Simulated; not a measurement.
Consider the following.

AlSiCN:
```cif
data_C4Al4N4Si4
_chemical_formula_sum 'Al4 N4 Si4 C4'
_space_group_name_H-M_alt 'P 1'
_space_group_IT_number 1
_cell_length_a 3.11006
_cell_length_b 3.11006
_cell_length_c 20.06080
_cell_angle_alpha 90.000
_cell_angle_beta 90.000
_cell_angle_gamma 120.000
loop_
_space_group_symop_operation_xyz
  'x, y, z'
loop_
_atom_site_label
_atom_site_type_symbol
_atom_site_fract_x
_atom_site_fract_y
_atom_site_fract_z
_atom_site_occupancy
Al1 Al 0.33333 0.66667 0.00207 1
N1 N 0.33333 0.66667 0.10012 1
Al2 Al 0.66667 0.33333 0.12446 1
N2 N 0.66667 0.33333 0.22231 1
Al3 Al 0.33333 0.66667 0.24664 1
N3 N 0.33333 0.66667 0.34459 1
Al4 Al 0.66667 0.33333 0.36894 1
N4 N 0.66667 0.33333 0.46854 1
Si1 Si 0.33333 0.66667 0.49906 1
C1 C 0.33333 0.66667 0.59047 1
Si2 Si 0.66667 0.33333 0.62421 1
C2 C 0.66667 0.33333 0.71667 1
Si3 Si 0.33333 0.66667 0.75020 1
C3 C 0.33333 0.66667 0.84268 1
Si4 Si 0.66667 0.33333 0.87670 1
C4 C 0.66667 0.33333 0.96765 1
```

This is the PBEsol-relaxed structure.

Problem. All from PBEsol in a plane-wave PAW code, unless another level is named. Estimate the highest zone-centre frequency.

Solution. 933 cm⁻¹.

Problem. Next, the bulk modulus (Birch–Murnaghan fit)?

Solution. 199 GPa.

Space group P3m1. The start of the workflow was typed in or built on a structure type; the Crystallography Open Database copy checked does not list it. Whether it is the stable phase at ambient conditions was not checked. The cell was relaxed with PBEsol under the symmetry of its start; of distortions, only those at the zone centre were tested. As this level gives no gap, phonon frequencies hold no LO–TO term and depend on the k-mesh and smearing (Fermi–Dirac, 0.1 eV here).

Potentials: the earlier of the program's two PAW sets. The files were generated under PBE; for other functionals the program regenerates the frozen cores, and for LDA and PBEsol the local potential too.
